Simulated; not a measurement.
# From formation energies to a reaction energy: Ta2AlN2

Method: DFT PBE, scalar-relativistic, plane waves, PAW. All cells share a 420 eV cutoff and Γ-centred k meshes spaced at most about 0.3 Å⁻¹ (about 0.25 or finer for metals, 2π included). No spin polarisation.

Formation energies are uncorrected and refer to the elements' standard structures at the same level (N₂ as a molecule).

All energies are static (0 K, no zero-point motion). Spin–orbit coupling, which can matter for Ta, is left out. A magnetic state wasn't ruled out in cells without spin, among them Ta2AlN2 I4/mmm.

A trial structure of Ta2AlN2 (reached from: Ba2ZnN2 type (I4/mmm); relaxed: space group I4/mmm (No. 139), a = 3.014 Å, c = 16.226 Å) has a formation energy of -0.510 eV/atom. At its composition the lowest mixture among the elements and 10 reference phases computed alike (others may be missing) consists of these:

```csv
phase,source,ΔE_f (eV/atom)
AlN (P6_3mc),COD,-1.368
Ta2N (P-31m),Materials Project,-0.913
```

Question: Write the balanced decomposition and find its energy per atom, per formula unit and per mole of formula units.

Answer: Balancing Ta, Al and N gives Ta2AlN2 → AlN + Ta2N. The left side holds 5 atoms, and the products take 2/5 (AlN) and 3/5 (Ta2N) of them. The mixture therefore lies at 2/5 × (-1.368) + 3/5 × (-0.913) = -1.095 eV/atom. The reaction energy is -1.095 − (-0.510) = -0.585 eV/atom. Times 5 atoms that is -2.925 eV per Ta2AlN2, and times 96.485 it is -282 kJ per mole of Ta2AlN2. Decomposition is downhill, so the trial structure is unstable against this mixture.
